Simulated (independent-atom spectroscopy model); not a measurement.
**X-ray reflectivity of C / MgO**

Calculated: specular X-ray reflectivity by Parratt recursion with Névot-Croce roughness and Henke factors; no beam divergence or background; θ is the grazing angle of incidence, not 2θ. Photon energy 10000 eV; layers from the top.

```csv
layer,density (g/cm³),thickness (nm),roughness of its top (nm)
C,2.04,2.49,0.83
MgO,3.58,substrate,0.83
```

(θ (°), log₁₀ R): (0.100, 0.00), (0.150, 0.00), (0.200, -0.01), (0.250, -0.97), (0.300, -1.62), (0.350, -2.09), (0.400, -2.51), (0.450, -2.91), (0.500, -3.31), (0.550, -3.73), (0.600, -4.19), (0.650, -4.73), (0.700, -5.37), (0.750, -5.71), (0.800, -5.47), (0.850, -5.28), (0.900, -5.20), (0.950, -5.18), (1.000, -5.21), (1.050, -5.27), (1.100, -5.35), (1.150, -5.46), (1.200, -5.58), (1.250, -5.72), (1.300, -5.87), (1.350, -6.04), (1.400, -6.22), (1.450, -6.41), (1.500, -6.61), (1.550, -6.83), (1.600, -7.06), (1.650, -7.31), (1.700, -7.57), (1.750, -7.85), (1.800, -8.16), (1.850, -8.48), (1.900, -8.84)

The reflectivity stays below one half from 0.25° on. Away from its ends the grid shows 1 minimum deeper than 0.02 in log₁₀ R, and log₁₀ R is -8.8 at 1.9°.
